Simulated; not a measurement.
Input:

YN:
```
YN
1.0
    0.00000     2.42808     2.42808
    2.42808     0.00000     2.42808
    2.42808     2.42808     0.00000
Y N
1 1
Direct
  0.00000   0.00000   0.00000
  0.50000   0.50000   0.50000
```

This is the PBEsol-relaxed structure.

Question: All from DFT-PBEsol with PAW potentials, unless another level is named. Predict the formation energy from the elements (no fitted shifts).

Answer: -1.84 eV/atom.

Question: And the band gap?

Answer: 0.07 eV (indirect).

Question: Predict the electron effective mass.

Answer: 0.084, 0.084, 1.3 mₑ (principal values).

Question: Give the weight of the valence-edge state by species (Voronoi cells).

Answer: N 93 %, Y 7 %.

Question: Give the valence-band maximum.

Answer: at Γ.

Space group Fm-3m (rock salt). Symmetry was held in the PBEsol relaxation. No spin polarisation was allowed. The references are the lowest solids computed at this level, not always the standard phases (solids in place of the gases). Scalar-relativistic: spin–orbit coupling is off unless named, which matters more the heavier the elements.

Potentials: the later of the program's two PAW sets.
